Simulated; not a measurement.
According to DFT-PBE with PAW potentials, NbIr in the L1₀ or tetragonal B2 structure (P4/mmm) relaxes to a = 2.872 Å, c = 3.893 Å. Nb has 12 nearest neighbours from 2.81 Å (cuboctahedral); Ir has 12 nearest neighbours from 2.81 Å (cuboctahedral). Its formation energy from the elements is -0.54 eV/atom, with no fitted shifts.

Electronic character: metallic (no gap).

The first step of the workflow began from a Materials Project structure, measured or hypothetical; the Crystallography Open Database files this formula in space group No. 123, but the cells were not matched. Its standing as an ambient phase is unchecked. The PBE relaxation kept the symmetry of its start; its stability against distortions is not shown here. The run is not spin-polarised. Axis ratios of metals converge slowly with the k-mesh, so a and c are less sure than the volume. The references are the lowest solids computed at this level, not always the standard phases. Scalar-relativistic: spin–orbit coupling is off unless named, which matters more the heavier the elements.

Potentials: the later of the program's two PAW sets.
